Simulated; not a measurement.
# NbI2, settings compared

Input:

```yaml
crystal:
  lattice:
    - [4.337849, 0.0, 0.0]
    - [-2.168924, 3.756689, 0.0]
    - [-2.168924, 1.25223, 7.314807]
  atoms:
    - { symbol: Nb, position: [0.0, 0.0, 0.0] }
    - { symbol: I, position: [0.25, 0.75, 0.75] }
    - { symbol: I, position: [0.75, 0.25, 0.25] }
  symmetry: { tolerance: 0.0003 }
kpoints:
  mp_grid: { grid: [5, 5, 5], shift: [0, 0, 0] }
magnetization:
  spin_polarized: false
scf:
  occupations: { method: fermi_dirac }
hamiltonian:
  pseudopotentials: { kind: paw }
  xc: r2scan
basis:
  ecutwfc: 500
output:
  forces: true
  stress: true
  eigenvalues: true
relax:
  max_steps: 40
  cell: {}
```

The command:

```bash
dft run input.yaml --threads 1 --pin off --max-ram 2560MiB --backend cpu --events-out ev --progress --plain --runs-dir out
```

Origin of the cell: a known structure type with other elements, at an estimated volume, so it need not be a known compound.

The smearing width isn't typed, so it takes its default of 0.1 eV.

Output of this run (shortened):

```
Pseudopotentials: kind: paw
Pseudopotential: Nb, paw, valence charge 13, recommended cutoff 500 eV (meta_gga), Nb.paw
Pseudopotential: I, paw, valence charge 17, recommended cutoff 500 eV (meta_gga), I.paw
Functional definition: r2SCAN
  exchange = r2scan_x(k0 = k0, k1 = k1, a1 = a1)
  correlation = r2scan_c
Crystal: 3 atoms, lattice volume = 119.202 Å³
Basis set: ecut = 500 eV, 2985 PW (Γ), exchange–correlation on 128×128×240 points (64 copies of the dense FFT grid, shifted against one another)
Bands: 29, of which v1, the nominal top of the filled ones, is band 24 counted from 1 (23 counted from 0)
Symmetry: 12 space group operations
Space group: R-3m (ITA 166), of the structure as read, at distance tolerance 1.5e-3 Å
[… 7 lines left out …]
Initial density: superposition of atomic densities (neutral atoms: chi_scale 0, normalization atom), corrected by the library's trained network
Functional: x = r2scan, c = r2scan; τ floored in thin density (d = 2e-4 eV/Å³)
SCF iter   1: F=—  HF=-19619.375481 eV  Δρ=7.28e-3  dr2=1.04e-1  dr2_τ=3.40e-2
SCF iter   2: F=—  HF=-19619.378043 eV  Δρ=3.20e-3  dr2=7.67e-3  dr2_τ=3.20e-3
SCF iter   3: F=—  HF=-19619.378828 eV  Δρ=2.27e-3  dr2=4.45e-3  dr2_τ=3.40e-4
SCF iter   4: F=—  HF=-19619.378358 eV  Δρ=8.99e-4  dr2=7.88e-4  dr2_τ=1.30e-5
SCF iter   5: F=—  HF=-19619.378396 eV  Δρ=3.93e-4  dr2=1.33e-4  dr2_τ=4.01e-6
SCF iter   6: F=—  HF=-19619.378402 eV  Δρ=1.15e-4  dr2=1.03e-5  dr2_τ=2.49e-7
SCF iter   7: F=—  HF=-19619.378403 eV  Δρ=3.89e-5  dr2=1.54e-6  dr2_τ=8.71e-8
SCF iter   8: F=—  HF=-19619.378403 eV  Δρ=1.71e-5  dr2=2.60e-7  dr2_τ=1.38e-8
SCF iter   9: F=-19619.378403 eV  HF=-19619.378403 eV  Δρ=4.51e-6  dr2=2.46e-8  dr2_τ=8.76e-10
relax step   1: F+E_penalty+E_count = -19619.378403 eV  Δ(F+E_penalty+E_count) = +0.000e0 eV  max|allowed force component| = 1.190e0 eV/Å  Δτ_max = 0.0000 Å  P = -7.815 GPa  Ω = 119.202 Å³  ( […]
relax step   2: F+E_penalty+E_count = -19620.081228 eV  Δ(F+E_penalty+E_count) = -7.028e-1 eV  max|allowed force component| = 1.310e-1 eV/Å  Δτ_max = 0.1386 Å  P = -2.833 GPa  Ω = 106.215 Å³ […]
relax step   3: F+E_penalty+E_count = -19620.342440 eV  Δ(F+E_penalty+E_count) = -2.612e-1 eV  max|allowed force component| = 3.837e-1 eV/Å  Δτ_max = 0.0760 Å  P = -0.567 GPa  Ω = 95.958 Å³ […]
relax step   4: F+E_penalty+E_count = -19620.470767 eV  Δ(F+E_penalty+E_count) = -1.283e-1 eV  max|allowed force component| = 2.451e-1 eV/Å  Δτ_max = 0.1464 Å  P = -0.345 GPa  Ω = 87.365 Å³ […]
relax step   5: F+E_penalty+E_count = -19620.485690 eV  Δ(F+E_penalty+E_count) = -1.492e-2 eV  max|allowed force component| = 4.121e-2 eV/Å  Δτ_max = 0.0643 Å  P = +0.324 GPa  Ω = 89.184 Å³ […]
relax step   6: F+E_penalty+E_count = -19620.487962 eV  Δ(F+E_penalty+E_count) = -2.272e-3 eV  max|allowed force component| = 1.964e-2 eV/Å  Δτ_max = 0.0126 Å  P = +0.051 GPa  Ω = 90.028 Å³ […]
relax step   7: F+E_penalty+E_count = -19620.488224 eV  Δ(F+E_penalty+E_count) = -2.614e-4 eV  max|allowed force component| = 6.876e-3 eV/Å  Δτ_max = 0.0130 Å  P = -0.030 GPa  Ω = 90.750 Å³ […]
relax step   8: F+E_penalty+E_count = -19620.488230 eV  Δ(F+E_penalty+E_count) = -6.518e-6 eV  max|allowed force component| = 1.549e-3 eV/Å  Δτ_max = 0.0036 Å  P = +0.015 GPa  Ω = 90.843 Å³ […]
relax step   9: F+E_penalty+E_count = -19620.485037 eV  Δ(F+E_penalty+E_count) = +3.193e-3 eV  max|allowed force component| = 1.676e-3 eV/Å  Δτ_max = 0.0000 Å  P = +0.003 GPa  Ω = 90.843 Å³  stress off target by 1.36e-2 GPa […]
SCF 9 converged in 7 iterations: F = -19620.485037 eV  dr2 = 4.72e-12
basis re-selected at this cell: Δ(F+E_penalty+E_count) = +3.193e-3 eV, ΔP = -0.012 GPa vs the last step (what re-selecting the basis moved, of the pressure what is left beyond the Pulay corre […]
SCF converged after 7 iterations
Free energy (F): -19620.485037 eV
Harris-Foulkes:  -19620.485037 eV  (|F-HF|=3.64e-12)
Internal energy: -19620.439779 eV  (E = F + TS)
E sigma→0 (E₀):  -19620.462408 eV
Entropy (-TS):   -0.045258 eV (-15.086 meV/atom)
Fermi energy:    10.825955 eV
--- Per-component energies (eV) ---
  E_band       = -874.766766
  E_kinetic    = 770.017309
  E_local      = -5099.872609  (includes V_loc(G=0)·N_el)
  E_nonlocal   = -59.615291
  E_hartree    = 2480.570630
  E_xc         = -410.253314
  E_vxc        = -513.434332  (∫ρ·V_xc dr)
  E_paw        = -12768.231528  (= ΣΔE_a)
  E_vpaw       = -963.558959  (= ΣTr[D̂ρ^β])
  E_aug_tail   = -0.000054  (compensation charges beyond the density's cutoff)
  E_vtau       = 30.555839  (kinetic-family band-sum trace: ∫τ·v_τ [+ j·A + Jᵃ·Aᵃ] dr)
  E_ewald      = -4533.008598
  E_core_change = -0.046325  (= ΣΔE_core)
  E_smearing   = -0.045258  (= −TS)
  Σ components = -19620.485037   (vs F -19620.485037, Δ=0.00e0)
--- Forces (eV/Å), atoms counted from 1 ---
  atom   1  Nb     0.000000     0.000000     0.000000
  atom   2  I     -0.000000    -0.000000    -0.001676
  atom   3  I      0.000000     0.000000     0.001676
  max |Σ_I F_I| component: 2.31e-18 eV/Å
--- Stress (GPa, compression-positive) ---
       -0.001633       0.000000       0.000000
        0.000000      -0.001633       0.000000
        0.000000       0.000000       0.013648
  P = ⅓ Tr σ = 0.0035 GPa (0.035 kbar)
--- Relaxed structure (8 steps of the walk, 8 accepted, 1 SCFs on fresh bases) ---
  F+E_penalty+E_count = -19620.485037 eV   max|allowed force component| = 1.676e-3 eV/Å   (the final SCF, on the basis selected at the relaxed cell)
  cell:  # Å, volume = 90.8431 Å³
    - [3.700244, -2.462e-7, -8.430e-8]
    - [-1.850122, 3.204505, -3.085e-8]
    - [-1.850122, 1.068169, 7.661270]
  atoms:
    - { symbol: Nb, position: [-4.216e-19, 4.216e-19, -1.264e-18] }
    - { symbol: I, position: [0.250445, 0.749555, 0.751334] }
    - { symbol: I, position: [0.749555, 0.250445, 0.248666] }
```

The same input was run again with these changes:

1. `scf.occupations.width` default → 0.05; `hamiltonian.hubbard` default → { sites: [{ species: Nb, l: d, u_eff: 5.0 }], double_counting: fll }
2. `hamiltonian.xc` r2scan → lda; `scf.convergence.dr2_threshold` default → 1.0e-05
3. `hamiltonian.hubbard` default → { sites: [{ species: Nb, l: d, u_eff: 1.0 }], double_counting: fll }; `basis.ecutwfc` 500 → "44.1 Ry"
4. `relax.max_steps` 40 → 2; `scf.max_iter` default → 80

```csv
run,end,SCF iterations,volume (Å³/atom),max force component (eV/Å),moment (μB),ΔE(σ→0) (meV/atom)
base,converged,65,30.28,0.002,–,0
1,converged,46,36.44,0.000,–,–
2,converged,46,26.81,0.002,–,–
3,converged,73,30.40,0.000,–,–
4,relaxation steps ran out,20,–,–,–,–
```

Energies are compared only where functional, datasets, charge and starting cell are the same.

Not properties of the system: run 2 (too coarse or loose: `scf.convergence.dr2_threshold` = 1.0e-05).

Caveats of the base run: no moments, though an odd count or open d shells may carry them; no spin-orbit coupling, though heavy elements are present; the k mesh is coarse if the cell is a metal; the relaxation held the start's symmetry, so the end may be a saddle point.

Run 2: the SCF threshold is loose for forces.

The base run ran for 47 s on 1 thread of Intel(R) Xeon(R) 6975P-C (Granite Rapids), on a shared host, peak memory 0.74 GiB, from the program's own first density.
